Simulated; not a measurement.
Polymorphs of SiGe, each relaxed with the unnamed program at the PBEsol level (PAW):

A: wurtzite (P6_3mc)
a = b = 3.9007 Å, c = 6.4422 Å, α = β = 90.00°, γ = 120.00°

```json
[
 {"atom": "Si", "site": "2b", "symmetry": "3m.", "x": "0.3333", "y": "0.6667", "z": "0.3746"},
 {"atom": "Ge", "site": "2b", "symmetry": "3m.", "x": "0.3333", "y": "0.6667", "z": "0.0004"}
]
```

B: P-6m2
a = 3.5564 Å, b = 3.5564 Å, c = 3.2298 Å, α = 90.00°, β = 90.00°, γ = 120.00°

| atom | site | symmetry | x | y | z |
|---|---|---|---|---|---|
| Ge | 1a | -6m2 | 0.0000 | 0.0000 | 0.0000 |
| Si | 1f | -6m2 | 0.6667 | 0.3333 | 0.5000 |

C: R-3m
a = b = 3.9209 Å, c = 19.1753 Å, α = β = 90.00°, γ = 120.00°

```csv
atom,site,symmetry,x,y,z
Si,6c,3m,0.0000,0.0000,0.0611
Ge,6c,3m,0.0000,0.0000,0.4359
```

Task: Order them by energy per atom at 0 K (lowest first) at the level PBEsol.

Result: C (+0 meV/atom), A (+17 meV/atom), B (+334 meV/atom)

Task: Give each one's gap.

Result: A 0.35 eV; B no gap; C 0.33 eV.

Constructed cells (a structure type filled with these elements, in neither database checked): B. Typed or built starts, not in the databases checked: C. Standing as an ambient phase not checked: A. All cells were relaxed under the symmetry of their starts (and spin orders); stability against distortions was not tested throughout. Spin–orbit coupling is left out wherever it is not named.

Energies hold the estimated change up to a 700 eV cutoff; steps of a few meV lie near the error of the meshes.

Potentials: the earlier of the program's two PAW sets. The files were generated under PBE; for other functionals the program regenerates the frozen cores, and for LDA and PBEsol the local potential too.
